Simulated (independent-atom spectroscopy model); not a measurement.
Simulated microprobe data: single-scattering Monte Carlo (8000 tracks, Dirac elastic cross sections, Joy-Luo stopping), k-ratios against notional pure-element standards, absorption on the way out, no fluorescence or Coster-Kronig feeding. H to Be give no line.

Question: At 15 keV and take-off angle 40° a compound of density 3.258 g/cm³ gives the k-ratios Ba Lα 0.472, Mg Kα 0.110, P Kα 0.200. It holds only these elements. What is its simplest formula?

Answer: The composition follows by iterating the matrix correction: BaMg₂P₂, with mass fractions Ba 55.4 %, Mg 19.6 %, P 25.0 %. The matrix corrections, mass fraction over k-ratio, are Ba 1.17, Mg 1.78, P 1.25; the escaping fractions of the generated X-rays are Ba 0.93, Mg 0.41, P 0.65.

Run: 0.86 s of CPU time on 1 thread of Intel(R) Xeon(R) Processor @ 2.60GHz (shared host), peak memory 0.87 GiB. The time includes the standards where they had not yet been cached.
